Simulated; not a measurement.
MgBeS$_{2}$:
```cif
data_BeMgS2
_chemical_formula_sum 'Be1 S2 Mg1'
_space_group_name_H-M_alt 'P 1'
_space_group_IT_number 1
_cell_length_a 3.68216
_cell_length_b 3.68216
_cell_length_c 6.19191
_cell_angle_alpha 90.000
_cell_angle_beta 90.000
_cell_angle_gamma 120.000
loop_
_space_group_symop_operation_xyz
  'x, y, z'
loop_
_atom_site_label
_atom_site_type_symbol
_atom_site_fract_x
_atom_site_fract_y
_atom_site_fract_z
_atom_site_occupancy
Be1 Be 0.33333 0.66667 0.00925 1
S1 S 0.33333 0.66667 0.34449 1
Mg1 Mg 0.66667 0.33333 0.51085 1
S2 S 0.66667 0.33333 0.90541 1
```

Relaxed with PBEsol.

Give the optical modes at the zone centre with their infrared activity from DFPT, PBEsol in a plane-wave PAW code.

Transverse frequencies, without the LO–TO term; a row sums one degenerate level.

```tsv
ω (cm⁻¹)	degeneracy	IR ((D/Å)²/amu)	activity	symmetry
106	2	0.25	IR	E
334	1	0.03	IR	A1
373	1	7.54	IR	A1
375	2	2.28	IR	E
400	2	29.61	IR	E
568	1	9.17	IR	A1
```

How high does the top mode go among those that the LO–TO term moves?

507 cm⁻¹ for q along x, 507 cm⁻¹ for q along y, 625 cm⁻¹ for q along z.

Space group P3m1. The start of the workflow was typed in or built on a structure type; neither database checked (COD, Materials Project) lists it. Whether it is the stable phase at ambient conditions was not checked. Symmetry was held in the PBEsol relaxation; its stability against distortions is not shown here. The volume moved by 19 % from the start of the relaxation.

Potentials: the earlier of the program's two PAW sets. The files were generated under PBE; for other functionals the program regenerates the frozen cores, and for LDA and PBEsol the local potential too.
